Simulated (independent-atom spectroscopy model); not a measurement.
Microprobe k-ratios of Th₂SbN₂

Material: Th₂SbN₂, density 9.163 g/cm³ (from a cell in the Crystallography Open Database). k-ratios are calculated against notional pure-element standards by Monte Carlo with 8000 tracks; absorption is included, secondary fluorescence is not, and H to Be give no line. Absorption of lines under 1 keV comes from tables that are poor there, so their k-ratios are uncertain by tens of per cent; lines near an edge of the matrix are ill-defined too.

Beam 10 keV at normal incidence, take-off angle 40°.

```
 line  mass share (%)  k-ratio  k / mass fraction  escaping fraction  mean depth (nm)
Th Mα            75.6    0.697               0.92               0.91               95
Sb Lα            19.8    0.195               0.98               0.85               88
 N Kα             4.6   0.0474               1.04               0.47              120
```

Run: 0.49 s of CPU time on 1 thread of Intel(R) Xeon(R) Processor @ 2.60GHz (shared host), peak memory 0.87 GiB. The time includes the standards where they had not yet been cached.
